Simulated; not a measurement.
A: GaN (wurtzite), a = 3.218 Å, b = 3.218 Å, c = 5.243 Å, α = 90.00°, β = 90.00°, γ = 120.00°
B: Ru (hcp, Mg type), a = b = 2.722 Å, c = 4.291 Å, α = β = 90.00°, γ = 120.00°
C: ZnSnP$_{2}$ (chalcopyrite), a = b = 5.7023 Å, c = 11.4355 Å, α = β = γ = 90.00°

Scan: energy against volume (even scaling of the relaxed cell, symmetry kept). All come from one method, each on a k mesh of its own. All were relaxed with their symmetry unable to fall. Relaxed ZnSnP2 has the space group of a phase filed in the COD or a table of measured cells, and wasn't matched to it further. Ru is run without spin polarisation.

Rank these by bulk modulus at fixed cell shape (fitted) (highest first), as PBE (plane waves to 420 eV, PAW, scalar-relativistic) gives it.

B (312 GPa), A (172 GPa), C (64.7 GPa)

(A scan under strain: stresses follow from slopes of the energy per volume, elastic moduli from its curvatures.)
